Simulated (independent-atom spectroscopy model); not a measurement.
Simulated: angle-resolved photoelectron peak ratio of a uniform film on a substrate, with effective attenuation lengths from TPP-2M inelastic mean free paths (nominal band gaps) corrected for elastic scattering by the single-scattering albedo, Dirac-Hartree-Slater cross sections, magic-angle geometry in the dipole approximation. Angles are from the surface normal. Film InP (4.48 g/cm³) on Si (2.33 g/cm³), photon energy 1486.7 eV, peaks In 3d5/2 (film) and Si 2s (substrate).

Attenuation lengths: 2.04 nm for the film peak in the film, 2.52 nm for the substrate peak in the film and 2.75 nm in the substrate.

**Question.** The model is R = R∞·[1 − exp(−d/(L_f cos θ))]/exp(−d/(L_s cos θ)), with L_f and L_s the lengths of the film and substrate peaks in the film, and R∞ = 3.773 the ratio of the two bulk signals. How thick is the film?

| emission angle (°) | film/substrate ratio |
| --- | --- |
| 0 | 95.4 |
| 10 | 100 |
| 20 | 118 |
| 30 | 159 |
| 40 | 261 |

**Answer.** d = 8.2 nm. At normal emission 1 − exp(−d/L_f) = 0.982 and exp(−d/L_s) = 0.0388, which gives R ≈ 95.4.
